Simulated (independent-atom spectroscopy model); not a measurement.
# X-ray reflectivity of TiSi₂ / SiC

Simulated: specular X-ray reflectivity by Parratt recursion with Névot-Croce roughness and Henke factors; no beam divergence or background; θ is the grazing angle of incidence, not 2θ. Photon energy 17479.3 eV; layers from the top.

```tsv
layer	density (g/cm³)	thickness (nm)	roughness of its top (nm)
TiSi₂	3.52	21	0.28
SiC	3.21	substrate	0.35
```

```
θ (°)  log₁₀ R
 0.07    -0.01
 0.09    -0.01
 0.11    -0.02
 0.13    -0.48
 0.15    -1.17
 0.17    -1.50
 0.19    -1.68
 0.21    -1.96
 0.23    -2.22
 0.25    -2.34
 0.27    -2.44
 0.29    -2.61
 0.31    -2.81
 0.33    -2.91
 0.35    -2.96
 0.37    -3.06
 0.39    -3.22
 0.41    -3.35
 0.43    -3.40
 0.45    -3.44
 0.47    -3.54
 0.49    -3.68
 0.51    -3.77
 0.53    -3.78
 0.55    -3.83
 0.57    -3.94
 0.59    -4.06
 0.61    -4.11
 0.63    -4.12
 0.65    -4.17
 0.67    -4.28
 0.69    -4.38
 0.71    -4.40
 0.73    -4.41
 0.75    -4.48
 0.77    -4.59
 0.79    -4.66
 0.81    -4.67
 0.83    -4.69
 0.85    -4.76
```

The reflectivity stays below one half from 0.13° on. Away from its ends the grid shows no minima deeper than 0.02 in log₁₀ R, and log₁₀ R is -4.8 at 0.85°.
